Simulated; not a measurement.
Sn4As3 and its competing phases

These are results of an electronic-structure code, DFT PBE, scalar-relativistic, plane waves, PAW, not measurements. All cells share a 420 eV cutoff and Γ-centred k meshes spaced at most about 0.3 Å⁻¹ (about 0.25 or finer for metals, 2π included). No spin polarisation.

Energies over the elements count from the elements' standard structures at the same level, with no fitted energy shifts. The references include grey tin.

Temperature and zero-point effects are left out. In I4/m, R-3m an odd number of electrons in the primitive cell allows no gap without spin; a larger cell or a magnetic state could open one. The reference form of As is held partly by dispersion forces, which this level lacks.

The competitors are the elements and 3 reference phases of this chemical system (from databases or known types: Sn3As4, Sn4As3, SnAs), relaxed at the same level; other known phases may be missing.

The candidate was reached from: random cell.

```cif
data_structure
_symmetry_space_group_name_H-M 'P 1'
_symmetry_Int_Tables_number 1
_cell_length_a 6.5690
_cell_length_b 6.5690
_cell_length_c 6.5690
_cell_angle_alpha 115.568
_cell_angle_beta 115.568
_cell_angle_gamma 97.865
_cell_volume 211.71
loop_
_atom_site_label
_atom_site_type_symbol
_atom_site_fract_x
_atom_site_fract_y
_atom_site_fract_z
_atom_site_occupancy
Sn1 Sn 0.62485 0.81929 0.44414 1
Sn2 Sn 0.37515 0.18071 0.55586 1
Sn3 Sn 0.81929 0.37515 0.19444 1
Sn4 Sn 0.18071 0.62485 0.80556 1
As1 As 0.68798 0.68798 0.00000 1
As2 As 0.00000 0.00000 0.00000 1
As3 As 0.31202 0.31202 0.00000 1
```

Problem. Where does it stand against these competitors?

Solution. Not the lowest form: another structure of the same formula lies lower. Its formation energy is 0.205 eV/atom. The lowest competing phase at this composition is this:

| phase | space group | source | share of atoms | ΔE_f (eV/atom) |
| --- | --- | --- | --- | --- |
| Sn4As3 | R-3m (No. 166) | Materials Project | 1.0000 | -0.074 |

The candidate lies 0.28 eV/atom above this phase. The candidate matches no cell in the subsets of the Crystallography Open Database and the Materials Project at hand. The margin is far too high for a likely synthesis.
